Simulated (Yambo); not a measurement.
Yambo run on a free-standing CdBr$_{2}$ monolayer (symmetry P-3m1, slab cell 16.1 Å high). The wavefunctions come from this Quantum ESPRESSO step (PBEsol, PseudoDojo standard norm-conserving files, fully relativistic):

```
&CONTROL
  calculation = 'nscf'
  pseudo_dir = './pseudo'
  outdir = './out'
/
&SYSTEM
  ibrav = 0
  nat = 3
  ntyp = 2
  ecutwfc = 102.0
  ecutrho = 408.0
  occupations = 'fixed'
  force_symmorphic = .true.
  nbnd = 138
  noncolin = .true.
  lspinorb = .true.
  assume_isolated = '2D'
/
&ELECTRONS
  conv_thr = 3.0000000000000004e-09
  diago_full_acc = .true.
  diago_thr_init = 1e-08
/
ATOMIC_SPECIES
Br 79.9040 Br.upf
Cd 112.4140 Cd.upf
CELL_PARAMETERS angstrom
  3.970114847366   0.000000000000   0.000000000000
 -1.985057423683   3.438220313761   0.000000000000
  0.000000000000   0.000000000000  16.100000000000
ATOMIC_POSITIONS crystal
Br   0.666666667000   0.333333333000   0.096378936800
Br   0.333333333667   0.666666666333  -0.096378936800
Cd   0.000000000333   0.000000000000   0.000000000000
K_POINTS automatic
6 6 1 0 0 0
```

Yambo input:

```
rim_cut
gw0
dyson
el_el_corr
HF_and_locXC
ppa
em1d
rim_w
RandQpts= 1000000
RandGvec= 2 Ry
CUTGeo= "slab z"
EXXRLvcs= 102 Ry
VXCRLvcs= 408 Ry
Chimod= "HARTREE"
% BndsRnXp
 9 | 134 |
%
NGsBlkXp= 5 Ry
% LongDrXp
 1.0 | 1.0 | 0.0 |
%
RandGvecW= 888 mRy
PPAPntXp= 27.2114 eV
% GbndRnge
 1 | 134 |
%
GTermKind= "BG"
DysSolver= "n"
ExtendOut
% QPkrange
 1 | 1 | 32 | 36 |
 4 | 4 | 34 | 35 |
 7 | 7 | 34 | 35 |
%
```

k points by index: 1 = Γ, 4 = M, 7 = K.

Table of the .qp output:

```
#    K-point    Band    Eo [eV]    E [eV]    E-Eo [eV]    Vxc [eV]    Vnlxc [eV]    Sc|Eo [eV]    Sc|E [eV]    dSc/dw|Eo [eV]    Re(Z)    Im(Z)
#
    1    32    -0.322766    -1.478507    -1.155742    -14.54778    -18.18816    2.212872    2.484633    -6.397559    0.809644    -0.001712
    1    33    -0.21001E-10    -1.133739    -1.133739    -14.33797    -17.79046    2.055753    2.318747    -6.311369    0.811725    -0.001694
    1    34    0.000000    -1.133739    -1.133739    -14.33798    -17.79046    2.055753    2.318747    -6.311369    0.811725    -0.001694
    1    35    3.179076    4.588541    1.409464    -10.94346    -7.063990    -2.212961    -2.470005    -4.962121    0.845768    -0.001350
    1    36    3.179076    4.588541    1.409464    -10.94346    -7.063990    -2.212961    -2.470005    -4.962121    0.845768    -0.001350
    4    34    -0.199865    -1.392530    -1.192665    -14.02477    -17.62134    2.125398    2.403905    -6.353412    0.810708    -0.001732
    4    35    3.649619    5.360765    1.711146    -11.90881    -7.567538    -2.306231    -2.630123    -5.150318    0.840850    -0.001268
    7    34    -0.539815    -1.807264    -1.267449    -13.58786    -17.35048    2.195828    2.495170    -6.425765    0.808964    -0.001801
    7    35    4.322318    6.187275    1.864957    -12.76100    -8.141089    -2.387249    -2.754957    -5.364853    0.835312    -0.001272
```
(The two width columns are left out.) Convergence of these settings isn't established.

Geometry relaxed with PBEsol.

This is a model layer cut from the bulk structure; whether it is stable on its own was not checked.
